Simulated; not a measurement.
**SnO2 with nitrogen replacing Sn, one structure, two calculations**

Cell: a supercell of SnO2 (rutile type, P4_2/mnm) built from a measured structure from the Crystallography Open Database (COD), with the ions relaxed around the defect (PBE, within the symmetry of the start).

```yaml
crystal:
  lattice:
    - [4.73800, 4.73800, 0.00000]
    - [-4.73800, 4.73800, 0.00000]
    - [0.00000, 0.00000, 9.55950]
  atoms:
    - { symbol: N, position: [0.00000, 0.00000, 0.00000] }
    - { symbol: Sn, position: [0.00000, 0.00000, 0.32691] }
    - { symbol: Sn, position: [0.00000, 0.00000, 0.67309] }
    - { symbol: Sn, position: [0.50000, 0.50000, 0.00000] }
    - { symbol: Sn, position: [0.50000, 0.50000, 0.33284] }
    - { symbol: Sn, position: [0.50000, 0.50000, 0.66716] }
    - { symbol: Sn, position: [0.50000, 0.00000, 0.16509] }
    - { symbol: Sn, position: [0.50000, 0.00000, 0.50000] }
    - { symbol: Sn, position: [0.50000, 0.00000, 0.83491] }
    - { symbol: Sn, position: [0.00000, 0.50000, 0.16331] }
    - { symbol: Sn, position: [0.00000, 0.50000, 0.50000] }
    - { symbol: Sn, position: [0.00000, 0.50000, 0.83669] }
    - { symbol: O, position: [0.29392, 0.00000, 0.00000] }
    - { symbol: O, position: [0.30535, 0.00000, 0.33231] }
    - { symbol: O, position: [0.30535, 0.00000, 0.66769] }
    - { symbol: O, position: [0.80339, 0.50000, 0.00000] }
    - { symbol: O, position: [0.80651, 0.50000, 0.33099] }
    - { symbol: O, position: [0.80651, 0.50000, 0.66901] }
    - { symbol: O, position: [0.50000, 0.30507, 0.16611] }
    - { symbol: O, position: [0.50000, 0.30585, 0.50000] }
    - { symbol: O, position: [0.50000, 0.30507, 0.83389] }
    - { symbol: O, position: [0.00000, 0.81190, 0.15386] }
    - { symbol: O, position: [0.00000, 0.80666, 0.50000] }
    - { symbol: O, position: [0.00000, 0.81190, 0.84614] }
    - { symbol: O, position: [0.70608, 0.00000, 0.00000] }
    - { symbol: O, position: [0.69465, 0.00000, 0.33231] }
    - { symbol: O, position: [0.69465, 0.00000, 0.66769] }
    - { symbol: O, position: [0.19661, 0.50000, 0.00000] }
    - { symbol: O, position: [0.19349, 0.50000, 0.33099] }
    - { symbol: O, position: [0.19349, 0.50000, 0.66901] }
    - { symbol: O, position: [0.50000, 0.69493, 0.16611] }
    - { symbol: O, position: [0.50000, 0.69415, 0.50000] }
    - { symbol: O, position: [0.50000, 0.69493, 0.83389] }
    - { symbol: O, position: [0.00000, 0.18810, 0.15386] }
    - { symbol: O, position: [0.00000, 0.19334, 0.50000] }
    - { symbol: O, position: [0.00000, 0.18810, 0.84614] }
```

Atoms are numbered from 1 in the order listed; like atoms form one site, named after its first atom.

First run. Level of theory: DFT, PBE, plane waves and PAW, scalar-relativistic, 420 eV cutoff, Γ-centred 3×3×2 k-points, Fermi–Dirac smearing 0.01 eV, cell charge +1.

```json
{"site": "N", "atom": "1", "V_zz (10²¹ V/m²)": "-0.77", "η": "0.64"}
{"site": "Sn2", "atom": "2", "V_zz (10²¹ V/m²)": "8.43", "η": "0.18"}
{"site": "Sn5", "atom": "5", "V_zz (10²¹ V/m²)": "5.62", "η": "0.72"}
{"site": "Sn7", "atom": "7", "V_zz (10²¹ V/m²)": "5.85", "η": "0.15"}
{"site": "Sn10", "atom": "10", "V_zz (10²¹ V/m²)": "-5.88", "η": "0.31"}
{"site": "Sn11", "atom": "11", "V_zz (10²¹ V/m²)": "7.26", "η": "0.09"}
{"site": "O13", "atom": "13", "V_zz (10²¹ V/m²)": "10.78", "η": "0.62"}
{"site": "O14", "atom": "14", "V_zz (10²¹ V/m²)": "-8.95", "η": "0.24"}
{"site": "O16", "atom": "16", "V_zz (10²¹ V/m²)": "-8.91", "η": "0.19"}
{"site": "O17", "atom": "17", "V_zz (10²¹ V/m²)": "-8.98", "η": "0.17"}
{"site": "O19", "atom": "19", "V_zz (10²¹ V/m²)": "-9.53", "η": "0.19"}
{"site": "O20", "atom": "20", "V_zz (10²¹ V/m²)": "-9.80", "η": "0.14"}
{"site": "O22", "atom": "22", "V_zz (10²¹ V/m²)": "8.70", "η": "0.99"}
{"site": "O23", "atom": "23", "V_zz (10²¹ V/m²)": "-9.38", "η": "0.08"}
```

Second run. The same atoms and settings, except that the functional is r2SCAN and the cutoff is 500 eV.

(1) What does the second run give?

Answers

(1) 

```json
{"site": "N", "atom": "1", "V_zz": "-0.83", "η": "0.69", "change of V_zz": "-0.06"}
{"site": "Sn2", "atom": "2", "V_zz": "8.55", "η": "0.14", "change of V_zz": "+0.12"}
{"site": "Sn5", "atom": "5", "V_zz": "5.50", "η": "0.73", "change of V_zz": "-0.12"}
{"site": "Sn7", "atom": "7", "V_zz": "5.81", "η": "0.07", "change of V_zz": "-0.04"}
{"site": "Sn10", "atom": "10", "V_zz": "-5.99", "η": "0.18", "change of V_zz": "-0.11"}
{"site": "Sn11", "atom": "11", "V_zz": "7.28", "η": "0.03", "change of V_zz": "+0.02"}
{"site": "O13", "atom": "13", "V_zz": "12.15", "η": "0.56", "change of V_zz": "+1.37"}
{"site": "O14", "atom": "14", "V_zz": "-8.83", "η": "0.23", "change of V_zz": "+0.12"}
{"site": "O16", "atom": "16", "V_zz": "-8.57", "η": "0.18", "change of V_zz": "+0.34"}
{"site": "O17", "atom": "17", "V_zz": "-8.68", "η": "0.16", "change of V_zz": "+0.30"}
{"site": "O19", "atom": "19", "V_zz": "-9.28", "η": "0.19", "change of V_zz": "+0.25"}
{"site": "O20", "atom": "20", "V_zz": "-9.54", "η": "0.11", "change of V_zz": "+0.26"}
{"site": "O22", "atom": "22", "V_zz": "10.11", "η": "0.86", "change of V_zz": "+1.41"}
{"site": "O23", "atom": "23", "V_zz": "-9.38", "η": "0.04", "change of V_zz": "0.00"}
```

The largest change of V_zz is on O22, from 8.70 to 10.11. In per cent, |V_zz| changes by -2 to +2 on Sn, -4 to +16 on O (all sites that start above 2). The table leaves out 2 of the 16 sites, with |V_zz| up to 6.03; their tensors move by 0.14 at most along any direction. The statements above cover all sites. Isomer shifts (Sn against SnO₂, from the density at the nucleus and a line fitted to measured compounds for each functional; the lines scatter by about 0.1 mm/s, so smaller changes between functionals mean little): Sn2 0.03 → 0.03 mm/s; Sn5 -0.04 → -0.03 mm/s; Sn7 0.04 → 0.05 mm/s; Sn10 0.03 → 0.03 mm/s; Sn11 -0.02 → -0.01 mm/s, among others.

The run isn't spin-polarised, and a state with spin may lie lower. The defect repeats with the cell of 36 atoms, so it feels its images: sites between two images don't show the values beside a lone defect, and zeros or small values of η there can come from the images' arrangement. O and Sn carry a gradient in the pure host already, so the values there aren't the defect's effect alone. The relaxation keeps the site symmetry mmm of the start, so the impurity can't leave its site; a distortion that would localise the partly filled state isn't explored. The symmetry of the start holds N at 1.94 Å from its nearest O, well beyond a usual N–O bond (about 1.4 Å). This is probably a saddle point: let free, the atom would likely move off the site and bind to fewer neighbours, so the values at and beside it aren't those of the real defect. A uniform background compensates the cell's charge. The defect cell has no gap above 0.1 eV on its mesh, so the values can hang on the smearing and the k-mesh. Without spin–orbit coupling (the program notes it for Sn) the gradients can shift by some per cent, and by up to a factor of two, as the program warns.
For the first run: The cell keeps the host's lattice, where the PBE pressure is 8 GPa (in a charged cell this depends on the convention for the mean potential).
For the second run: With these PAW files V_zz is typically within 2 to 3 % of all-electron values, but misses above 10 % occur on Sn.

Of two timed runs behind this (inputs of 36 atoms), the shorter needed 3.3 min of wall time and the longer 5.3 min, on one thread of Arm Neoverse V1. Launch command: `dft run input.yaml --threads 1 --pin off --max-ram 3072MiB --backend cpu --events-out ev --progress --plain --runs-dir out`. The machines were shared with other jobs. The program was a development build.
